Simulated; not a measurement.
# Competing collinear orders in VSb (P63/mmc)

The geometry is a structure from the Materials Project, held fixed and not relaxed.

The runs share PBE, 8×8×5 k mesh, Fermi–Dirac smearing of 0.08 eV. PAW means the program on its default frozen-core files; LAPW is all-electron LAPW. Site moments are integrated in spheres about the atoms, whose radii differ between the methods.

The reference run was typed so:

```yaml
crystal:
  lattice:
    - [4.1400578263, 0.0, 0.0]
    - [-2.0700289132, 3.5853952507, 0.0]
    - [0.0, 0.0, 5.590919]
  atoms:
    - { symbol: V, position: [0.0, 0.0, 0.0], spin: 2.0 }
    - { symbol: V, position: [0.0, 0.0, 0.5], spin: 2.0 }
    - { symbol: Sb, position: [0.6666666667, 0.3333333333, 0.25] }
    - { symbol: Sb, position: [0.3333333333, 0.6666666667, 0.75] }
magnetization:
  spin_polarized: true
kpoints:
  mp_grid: { grid: [8, 8, 5] }
scf:
  occupations: { method: fermi_dirac, width: 0.08 }
  lower_state_search: "off"
hamiltonian:
  xc: pbe
  pseudopotentials: { kind: paw }
output:
  forces: true
  stress: true
  eigenvalues: true
  populations: true
```

Command: `dft run input.yaml --threads 2 --pin off --max-ram 6144MiB --backend cpu --events-out ev --progress --plain --runs-dir out`

The input for «start V1↑ V2↓» by LAPW differs from it in these lines, output keys apart:

```diff
-    - { symbol: V, position: [0.0, 0.0, 0.5], spin: 2.0 }
+    - { symbol: V, position: [0.0, 0.0, 0.5], spin: -2.0 }
-  pseudopotentials: { kind: paw }
+  pseudopotentials: { kind: all_electron, lapw: { basis_error: 0.001 } }
```

Energies count from the run that starts all moments parallel. Patterns list the atoms that start with 0.5 μB or more.

```json
{"start": "V1↑, V2↑", "ΔF PAW (meV/atom)": "0.0", "ΔF LAPW (meV/atom)": "0.0", "largest moment, PAW (μB)": "1.36", "M, PAW (μB/cell)": "2.90", "order at the end, PAW": "kept", "P, PAW (GPa)": "0.0"}
{"start": "V1↑, V2↓", "ΔF PAW (meV/atom)": "-2.4", "ΔF LAPW (meV/atom)": "-2.5", "largest moment, PAW (μB)": "?", "M, PAW (μB/cell)": "0.00", "order at the end, PAW": "kept", "P, PAW (GPa)": "0.9"}
{"start": "no spin polarisation", "ΔF PAW (meV/atom)": "?", "ΔF LAPW (meV/atom)": "–", "largest moment, PAW (μB)": "0.00", "M, PAW (μB/cell)": "0.00", "order at the end, PAW": "–", "P, PAW (GPa)": "-2.4"}
```

Give the missing entry: row "V1↑, V2↓", column "largest moment, PAW (μB)".

1.60.

Give the missing entry: row "no spin polarisation", column "ΔF PAW (meV/atom)".

+74.5.

The lowest of these ends as follows. Site moments (μB): V1 1.60, V2 -1.60, Sb3 0.00, Sb4 0.00. Cell moment 0.00 μB. The next state lies within 2 meV per atom or changes place at zero smearing, so the order of the two isn't settled. Orders of other supercells weren't tried and can lie lower.

The runs typed with the search for lower states off end where their start leads. Spin–orbit coupling is left out although heavy atoms are present. The magnetic state is the one that this cell and start allow. It needn't be the compound's measured order, which may need a larger cell or be absent.

Run times: 5 timed runs behind this (inputs of 4 atoms) took 2.4 to 67 s of wall time each (median 15 s), on 2 threads of Arm Neoverse V1. The hosts were shared with other jobs. The program was a development build.
